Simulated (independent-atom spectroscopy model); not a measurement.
Model calculation of the angle-resolved photoelectron peak ratio of a uniform film on a substrate, with effective attenuation lengths from TPP-2M inelastic mean free paths (nominal band gaps) corrected for elastic scattering by the single-scattering albedo, Dirac-Hartree-Slater cross sections, magic-angle geometry in the dipole approximation. Angles are from the surface normal. Film InP (4.54 g/cm³) on SrTiO₃ (5.12 g/cm³), photon energy 9251.7 eV, peaks In 2p3/2 (film) and Ti 1s (substrate).

Attenuation lengths: 8.70 nm for the film peak in the film, 6.95 nm for the substrate peak in the film and 5.83 nm in the substrate.

Q: The model is R = R∞·[1 − exp(−d/(L_f cos θ))]/exp(−d/(L_s cos θ)), with L_f and L_s the lengths of the film and substrate peaks in the film, and R∞ = 1.871 the ratio of the two bulk signals. How thick is the film?

```
emission angle (°)  film/substrate ratio
                 0                 0.207
                10                 0.210
                20                 0.221
                30                 0.242
                40                 0.277
                45                 0.302
                50                 0.336
                55                 0.382
```

A: d = 0.89 nm. At normal emission 1 − exp(−d/L_f) = 0.0973 and exp(−d/L_s) = 0.880, which gives R ≈ 0.207.
